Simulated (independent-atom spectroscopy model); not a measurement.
# X-ray reflectivity of Ru / MgO

Model calculation of the specular X-ray reflectivity by Parratt recursion with Névot-Croce roughness and Henke factors; no beam divergence or background; θ is the grazing angle of incidence, not 2θ. Photon energy 6930.3 eV; layers from the top.

| layer | density (g/cm³) | thickness (nm) | roughness of its top (nm) |
| --- | --- | --- | --- |
| Ru | 11.43 | 51.2 | 0.96 |
| MgO | 3.58 | substrate | 0.2 |

(θ (°), log₁₀ R): (0.070, -0.01), (0.090, -0.02), (0.110, -0.02), (0.130, -0.02), (0.150, -0.03), (0.170, -0.03), (0.190, -0.03), (0.210, -0.04), (0.230, -0.04), (0.250, -0.05), (0.270, -0.05), (0.290, -0.06), (0.310, -0.06), (0.330, -0.07), (0.350, -0.08), (0.370, -0.09), (0.390, -0.10), (0.410, -0.11), (0.430, -0.12), (0.450, -0.14), (0.470, -0.17), (0.490, -0.20), (0.510, -0.27), (0.530, -0.39), (0.550, -0.56), (0.570, -0.75), (0.590, -0.88), (0.610, -1.09), (0.630, -1.12), (0.650, -1.27), (0.670, -1.47), (0.690, -1.40), (0.710, -1.53), (0.730, -1.83), (0.750, -1.72), (0.770, -1.69), (0.790, -2.00), (0.810, -2.18), (0.830, -1.93), (0.850, -1.98), (0.870, -2.39), (0.890, -2.49), (0.910, -2.17), (0.930, -2.21), (0.950, -2.67), (0.970, -2.87), (0.990, -2.43), (1.010, -2.39), (1.030, -2.80), (1.050, -3.38), (1.070, -2.75), (1.090, -2.57), (1.110, -2.84), (1.130, -3.75), (1.150, -3.21), (1.170, -2.80), (1.190, -2.87), (1.210, -3.49), (1.230, -4.08), (1.250, -3.13)

The reflectivity stays below one half from 0.53° on. Away from its ends the grid shows 8 minima deeper than 0.02 in log₁₀ R, and log₁₀ R is -3.1 at 1.25°.
